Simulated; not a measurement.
An input:

Input:
```yaml
crystal:
  lattice:
    - [-1.640699531, 1.640699531, 1.640699531]
    - [1.640699531, -1.640699531, 1.640699531]
    - [1.640699531, 1.640699531, -1.640699531]
  atoms:
    - { symbol: Ta, position: [0.0, 0.0, 0.0] }
kpoints:
  mp_grid: { grid: [17, 17, 17] }
  band_path:
    path:
      - [[0.0, 0.0, 0.0], [0.5, -0.5, 0.5], [0.0, 0.0, 0.5], [0.0, 0.0, 0.0], [0.25, 0.25, 0.25], [0.5, -0.5, 0.5]]  # Γ-H-N-Γ-P-H
      - [[0.25, 0.25, 0.25], [0.0, 0.0, 0.5]]  # P-N
    npoints: 18
basis: { xc_grid: 2 }
hamiltonian:
  xc: pbesol
  pseudopotentials: { paw: { folder: ./paw }, kind: paw }
scf:
  n_extra_bands: 8
  convergence: { dr2_threshold: 0.0000000001 }
  occupations: { method: gaussian, width: 0.1 }
checkpoint: { write: metal.run }
output:
  forces: true
  stress: true
  eigenvalues: true
  cutoff_correction: 700 eV
  dos:
    e_range: [-15.0, 12.0]
    de: 0.05
    nscf_kmesh: { grid: [27, 27, 27] }
    projected: { site_lists: { cell: [Ta] } }
```

**Question.** How many symmetry operations and irreducible k-points will the run report?

**Answer.** 48 operations, 165 of 4913 k-points.

**Question.** With a cutoff of 420 eV, how many plane waves at Γ?

**Answer.** 369.

It took roughly 11 core-seconds on shared server cores.

Space group Im-3m (bcc (W type)). The PBEsol relaxation kept the symmetry of its start. The run is not spin-polarised. Spin–orbit coupling is left out wherever it is not named.

Potentials: the earlier of the program's two PAW sets. The files were generated under PBE; for other functionals the program regenerates the frozen cores, and for LDA and PBEsol the local potential too.

The program is a plane-wave DFT code.
